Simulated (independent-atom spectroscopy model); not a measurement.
## Ion backscattering of Mg₂Cr₃InS₈

Material: Mg₂Cr₃InS₈, density 3.414 g/cm³ (from a DFT-relaxed cell). Simulated ion backscattering from a thin film (Rutherford cross sections with L'Ecuyer screening, mean atomic weights, no energy loss or resonances); ideal resolution, and atoms about as light as the ion give no peak.

Input settings:

```yaml
task: "rbs"
elements: ["Mg", "Cr", "In", "S"]
counts: [2, 3, 1, 8]
density: 3.414   # g/cm^3
ion: "He"
ion_energy: 1.0   # MeV
scattering_angle: 170   # deg
```

Conditions: 1 MeV ⁴He ions, scattering angle 170°.

| energy (keV) | assignment | relative intensity | kinematic factor | cross section (b/sr) |
| --- | --- | --- | --- | --- |
| 517 | Mg | 11.6 | 0.5170 | 0.716 |
| 608 | S | 84.1 | 0.6076 | 1.30 |
| 736 | Cr | 72.1 | 0.7362 | 2.97 |
| 871 | In | 100.0 | 0.8707 | 12.4 |

Q: How do the shares of the listed intensity compare with the atomic fractions?

A: In: 37.4 % of the intensity, 7.1 % of the atoms; S: 31.4 % of the intensity, 57.1 % of the atoms; Cr: 26.9 % of the intensity, 21.4 % of the atoms; Mg: 4.3 % of the intensity, 14.3 % of the atoms. The Rutherford cross section grows roughly as Z².
